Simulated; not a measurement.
AlN (rock salt, space group No. 225) at seven volumes, the unnamed program at the r²SCAN level (PAW), scaled uniformly. One row is withheld.

```tsv
V (Å³/atom)	P (GPa)	gap on the k-mesh (eV)
7.487	31.32	5.84
7.734	19.30	5.90
7.981	8.95	5.84
8.228	0.02	5.52
8.475	-7.68	5.23
8.722	-14.33	4.94
8.968	?	?
```

Fit the shown pressures and predict the withheld one.

P = (3/2)B₀(x^(7/2) − x^(5/2))[1 + (3/4)(B′ − 4)(x − 1)] with x = (V₀/V)^(2/3). Least squares on the six rows gives V₀ = 8.229 Å³/atom, B₀ = 276 GPa, B′ = 3.90. At V = 8.968, x = 0.9443 and P = -20.07 GPa. The run itself gave -20.06 GPa.

Do the same for the gap.

A parabola in y = ln(V/V₀) gives E_g = 5.57 + (-8.3)y + (-55)y² eV; at y = 0.0860 that is 4.45 eV. The run gave 4.68 eV, so one smooth curve does not hold; the edges may move to other bands or points.

Space group Fm-3m (rock salt). This is a known high-pressure phase of the composition, relaxed here at zero pressure and then scaled, all without temperature. The relaxation with r²SCAN began from a cinnabar-type cell, kept that cell's symmetry and ended in rock salt; whether a distortion lowers the energy is not shown. The volume moved by -17 % from the start of the relaxation.

Potentials: the later of the program's two PAW sets.
